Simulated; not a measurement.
YbS:
```
YbS
1.0
    0.00000     2.77908     2.77908
    2.77908     0.00000     2.77908
    2.77908     2.77908     0.00000
Yb S
1 1
Cartesian
  2.77908   2.77908   2.77908
  0.00000   0.00000   0.00000
```

Relaxed with r²SCAN. Special points in fractions of this cell's reciprocal vectors: Γ (0.000, 0.000, 0.000); X (0.500, 0.000, 0.500); U (0.625, 0.250, 0.625); K (0.375, 0.375, 0.750); L (0.500, 0.500, 0.500); W (0.500, 0.250, 0.750).

**Question.** List the band energies nearest the Fermi level at these points for r²SCAN in a plane-wave PAW code.

**Answer.** In eV from the Fermi level; about four levels below and three above (degenerate sets whole), none deeper than 8.9 eV; points with the same levels are listed once.

| k | below | above |
|---|---|---|
| Γ | -0.34 -0.23 -0.23 -0.23 | 0.05 0.05 0.05 |
| X | -0.28 -0.28 -0.23 -0.10 -0.10 | 3.46 4.17 6.50 6.50 |
| U | -0.28 -0.28 -0.23 -0.19 | 1.23 4.67 5.08 |
| L | -0.27 -0.27 -0.23 -0.23 | 3.34 4.75 5.25 5.25 |
| W | -0.29 -0.29 -0.26 -0.23 -0.22 | 2.73 2.73 3.99 |

Space group Fm-3m (rock salt). The workflow started from an entry of the Crystallography Open Database (COD). Its standing as an ambient phase is unchecked. Symmetry was held in the r²SCAN relaxation; its stability against distortions is not shown here. The workflow began spin-polarised and lost its moments. The 4f shell is in the valence. No Hubbard U is applied. Spin–orbit coupling is left out wherever it is not named.

Potentials: the later of the program's two PAW sets.
